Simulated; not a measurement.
Input file for the program:

Input:
```yaml
crystal:
  lattice:
    - [-3.3118026748, 3.3118026748, 2.9943492484]
    - [3.3118026748, -3.3118026748, 2.9943492484]
    - [3.3118026748, 3.3118026748, -2.9943492484]
  atoms:
    - { symbol: Zr, position: [0.75, 0.25, 0.5] }
    - { symbol: Zr, position: [0.0, 0.0, 0.0] }
    - { symbol: Si, position: [0.25, 0.75, 0.5] }
    - { symbol: Si, position: [0.5, 0.5, 0.0] }
    - { symbol: O, position: [0.1368694144, 0.3209011529, 0.8159682615] }
    - { symbol: O, position: [0.0709011529, 0.7549328914, 0.6840317385] }
    - { symbol: O, position: [0.5049328914, 0.3209011529, 0.1840317385] }
    - { symbol: O, position: [0.0709011529, 0.3868694144, 0.3159682615] }
    - { symbol: O, position: [0.6131305856, 0.9290988471, 0.6840317385] }
    - { symbol: O, position: [0.6790988471, 0.8631305856, 0.1840317385] }
    - { symbol: O, position: [0.2450671086, 0.9290988471, 0.3159682615] }
    - { symbol: O, position: [0.6790988471, 0.4950671086, 0.8159682615] }
kpoints:
  mp_grid: { grid: [4, 4, 4] }
hamiltonian:
  xc: hse06
  pseudopotentials: { kind: paw }
scf:
  n_extra_bands: 12
  occupations: { method: fixed }
output:
  eigenvalues: true
  eigenstates:
    e_range: [-9.0, 15.9]
    kpoints:
      - [0.052083, 0.052083, -0.052083]  # VBM
      - [0.177083, 0.34375, 0.239583]  # CBM
      - [0.0, 0.0, 0.0]  # GAMMA
      - [-0.5, 0.5, 0.5]  # M
      - [0.0, 0.0, 0.5]  # X
      - [0.25, 0.25, 0.25]  # P
      - [0.454369466, 0.454369466, -0.454369466]  # Z
      - [-0.454369466, 0.545630534, 0.454369466]  # Z_0
      - [0.0, 0.5, 0.0]  # N
```

Output (shortened):

```
Pseudopotential: Zr, paw, valence charge 12
Pseudopotential: Si, paw, valence charge 4
Pseudopotential: O, paw, valence charge 6
Functional definition: HSE06
davidson cushion auto → on  (no smearing: the cushion is to keep the highest requested band from converging to the state above it …
Crystal: 12 atoms, lattice volume = 131.369 Å³
Basis set: ecut = 420 eV, 2547 PW (Γ)
Bands: 52, of which v1, the nominal top of the filled ones, is band 40 counted from 1 (39 counted from 0)
Symmetry: 16 space group operations
Space group: I41/amd (ITA 141), of the structure as read, at distance tolerance 5.1e-5 Å
k-points: 13 of 64
SCF iter   1: F=—  HF=-14196.383880 eV  |F-HF|=—  |Δ(HF+E_count)|=         —  Δρ=2.57e-3  dr2=2.02e-3  ethr=1.77e-3  ⟨swp⟩=2.0  Hψ=4722  notcnv=0
preconditioner: auto → none
SCF iter   2: F=-14196.387228 eV  HF=-14196.386481 eV  |F-HF|=7.46e-4  |Δ(HF+E_count)|=   2.60e-3  Δρ=1.29e-3  dr2=4.30e-4  ethr=2.52e-6  ⟨swp⟩=5.0  Hψ=2349  notcnv=0  defer=1
SCF 1 stopped early in 2 iterations: F = -14196.387228 eV  dr2 = 4.30e-4
Crystal: 12 atoms, lattice volume = 131.369 Å³
Exchange kernel: α = 0.2500, screened, ω = 0.2079 Å⁻¹, Wigner–Seitz truncation, v(0) = 1046.2869 eV·Å³, q-mesh 4×4×4, nearest image of the exchange supercell L …
Frozen-core exchange: fock
SCF iter   1: F=—  HF=-14201.575315 eV  |F-HF|=—  |Δ(HF+E_count)|=         —  Δρ=1.18e-2  dr2=2.93e-1  ethr=5.37e-6  ⟨swp⟩=6.5  Hψ=3345  notcnv=0
preconditioner: auto → none
SCF iter   2: F=—  HF=-14201.490421 eV  |F-HF|=—  |Δ(HF+E_count)|=   8.49e-2  Δρ=8.13e-3  dr2=4.89e-2  ethr=5.37e-6  ⟨swp⟩=5.0  Hψ=2918  notcnv=0
SCF iter   3: F=—  HF=-14201.510030 eV  |F-HF|=—  |Δ(HF+E_count)|=   1.96e-2  Δρ=3.35e-3  dr2=8.57e-3  ethr=5.37e-6  ⟨swp⟩=4.0  Hψ=2141  notcnv=0
SCF iter   4: F=—  HF=-14201.507139 eV  |F-HF|=—  |Δ(HF+E_count)|=   2.89e-3  Δρ=1.41e-3  dr2=1.69e-3  ethr=5.37e-6  ⟨swp⟩=3.0  Hψ=1645  notcnv=0
iter 5 solved again at ethr=2.69e-8 eV; its pass at ethr=1.53e-6 eV (dr2=2.15e-5 eV) is discarded
SCF iter   5: F=—  HF=-14201.506756 eV  |F-HF|=—  |Δ(HF+E_count)|=   3.82e-4  Δρ=2.14e-4  dr2=4.22e-4  ethr=2.69e-8  ⟨swp⟩=3.6  Hψ=3494  notcnv=0
SCF iter   6: F=—  HF=-14201.509463 eV  |F-HF|=—  |Δ(HF+E_count)|=   2.71e-3  Δρ=9.39e-4  dr2=1.02e-3  ethr=2.04e-8  ⟨swp⟩=5.0  Hψ=2930  notcnv=0
SCF iter   7: F=-14201.509135 eV  HF=-14201.509152 eV  |F-HF|=1.74e-5  |Δ(HF+E_count)|=   3.11e-4  Δρ=1.09e-4  dr2=3.55e-5  ethr=2.04e-8  ⟨swp⟩=4.8  Hψ=2710  notcnv=0
SCF 2 stopped early in 7 iterations: F = -14201.509135 eV  dr2 = 3.55e-5
hybrid outer 1: dexx = +3.849e-2 eV, tail = 9.79e-5 eV
Crystal: 12 atoms, lattice volume = 131.369 Å³
Exchange kernel: α = 0.2500, screened, ω = 0.2079 Å⁻¹, Wigner–Seitz truncation, v(0) = 1046.2869 eV·Å³, q-mesh 4×4×4, nearest image of the exchange supercell L …
Frozen-core exchange: fock
SCF iter   1: F=—  HF=-14201.508974 eV  |F-HF|=—  |Δ(HF+E_count)|=         —  Δρ=7.64e-5  dr2=7.32e-6  ethr=6.12e-7  ⟨swp⟩=3.2  Hψ=1542  notcnv=0
preconditioner: auto → none
iter 2 solved again at ethr=1.99e-10 eV; its pass at ethr=7.34e-9 eV (dr2=1.59e-7 eV) is discarded
SCF iter   2: F=—  HF=-14201.508972 eV  |F-HF|=—  |Δ(HF+E_count)|=   1.17e-6  Δρ=1.80e-5  dr2=4.74e-7  ethr=1.99e-10  ⟨swp⟩=3.2  Hψ=3708  notcnv=0
SCF iter   3: F=—  HF=-14201.508974 eV  |F-HF|=—  |Δ(HF+E_count)|=   1.93e-6  Δρ=1.79e-5  dr2=3.68e-7  ethr=1.99e-10  ⟨swp⟩=4.8  Hψ=2212  notcnv=0  defer=3
SCF iter   4: F=-14201.508974 eV  HF=-14201.508974 eV  |F-HF|=1.18e-8  |Δ(HF+E_count)|=   1.07e-7  Δρ=3.74e-6  dr2=1.28e-8  ethr=1.99e-10  ⟨swp⟩=3.5  Hψ=2042  notcnv=0
SCF 3 converged in 4 iterations: F = -14201.508974 eV  dr2 = 1.28e-8
hybrid outer 2: dexx = +1.896e-6 eV, tail = 4.10e-8 eV, Δε = 3.39e-3 eV (about 8.35e-5 eV left of the loop's levels)
the search or the solves at the SCF's close seem to have found levels that the self-consistency loop had missed (the run counts 3) …
NSCF: frozen V_eff on 9 k-points
hybrid SCF converged: 2 outer / 11 inner (+2 warm-up), last move |dexx| = 1.90e-6 eV, tail = 4.10e-8 eV
Stability not checked (fock_operator)
Free energy (F): -14201.508974 eV
Frozen-core exchange: fock
Harris-Foulkes:  -14201.508974 eV  (|F-HF|=1.18e-8)
Internal energy: -14201.508974 eV  (E = F + TS)
E sigma→0 (E₀):  -14201.508974 eV
Fermi energy:    6.816303 eV
--- Per-component energies (eV) ---
  E_band       = -425.739877
  E_kinetic    = 2186.045804
  E_local      = -4296.940120  (includes V_loc(G=0)·N_el)
  E_nonlocal   = 570.158819
  E_hartree    = 1481.458048
  E_xc         = -829.562191
  E_vxc        = -988.294946  (∫ρ·V_xc dr)
  E_exx        = -233.830321  (= α·E_x^exact, valence–valence)
  E_paw        = -8174.568389  (= ΣΔE_a)
  E_vpaw       = -391.989561  (= ΣTr[D̂ρ^β])
  E_aug_tail   = 0.019879  (compensation charges beyond the density's cutoff)
  E_ewald      = -4903.170793
  E_core_change = -1.119710  (= ΣΔE_core)
  E_smearing   =  0.000000  (= −TS)
  E_closure    =  0.000000  (closes the sum)
  Σ components = -14201.508974   (vs F -14201.508974, Δ=1.82e-12)
  [band-id]    e_kinetic+e_local+e_nonlocal+2·e_hartree+e_vxc+2·e_exx+e_vpaw+e_augmentation_tail = -425.744669   (vs E_band -425.739877, Δ=-4.79e-3)
--- Band table (eV; the first three rows and the last of 13) ---
  k-point 0: bands = ["-43.5710", "-43.5402", "-20.5013", "-20.5013", "-20.3517", "-20.2942", "-20.1703", "-20.1703", "-13.7630", "-12.8335", "-11.9145", "-11.6771", "-11.3376", "-11.3376", "-11.1118", "-11.1118", "-1.0282", "0.6057", "0.7701", "1.3037", …
  k-point 1: bands = ["-43.5665", "-43.5447", "-20.5166", "-20.4602", "-20.3782", "-20.2788", "-20.2277", "-20.1423", "-13.5232", "-12.8304", "-11.8009", "-11.6400", "-11.4642", "-11.4011", "-11.3434", "-11.2327", "-0.5515", "0.8802", "1.1689", "1.2636", …
  k-point 2: bands = ["-43.5556", "-43.5556", "-20.4813", "-20.4813", "-20.3519", "-20.3519", "-20.1759", "-20.1759", "-13.0359", "-13.0359", "-11.6007", "-11.6007", "-11.5417", "-11.5417", "-11.5123", "-11.5123", "0.4724", "0.4724", "1.7454", "1.7454", …
  k-point 12: bands = ["-43.5556", "-43.5556", "-20.5270", "-20.5270", "-20.3266", "-20.3266", "-20.1496", "-20.1496", "-13.2634", "-13.2634", "-11.8492", "-11.8492", "-11.2422", "-11.2422", "-11.2159", "-11.2159", "-0.4131", "-0.4131", "1.5558", "1.5558", …
```

Cost: roughly 8 core-minutes on shared cores.

The points marked VBM and CBM come from a semilocal run.

Space group I4_1/amd. The r²SCAN relaxation kept the symmetry of its start; of distortions, only those at the zone centre were tested. The run is not spin-polarised. Scalar-relativistic: spin–orbit coupling is off unless named, which matters more the heavier the elements.

Potentials: the later of the program's two PAW sets.

The program is a plane-wave DFT code.
